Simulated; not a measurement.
Input:

TiC:
```xyz
2
Lattice="2.7110 0.0000 0.0000 0.0000 2.7110 0.0000 0.0000 0.0000 2.7110" Properties=species:S:1:pos:R:3 pbc="T T T"
Ti     0.0000     0.0000     0.0000
C      1.3555     1.3555     1.3555
```

This is the PBE-relaxed structure.

Problem. All from PBE (plane waves, PAW), unless another level is named. Estimate the electronic character.

Solution. metallic (no gap).

Problem. Predict the density of states at the Fermi level.

Solution. 1.8 states/eV per atom (mean over ±0.08 eV).

Problem. Predict the formation energy from the elements (no fitted shifts).

Solution. 0.35 eV/atom.

Space group Pm-3m (CsCl type). A made-up cell: these elements were put on the sites of a structure type; neither database checked (COD, Materials Project) lists it. It is not the phase usual at ambient conditions (space group No. 225). The cell was relaxed with PBE under the symmetry of its start; its stability against distortions is not shown here. No spin polarisation was allowed. The references are the lowest solids computed at this level, not always the standard phases.

Potentials: the earlier of the program's two PAW sets.
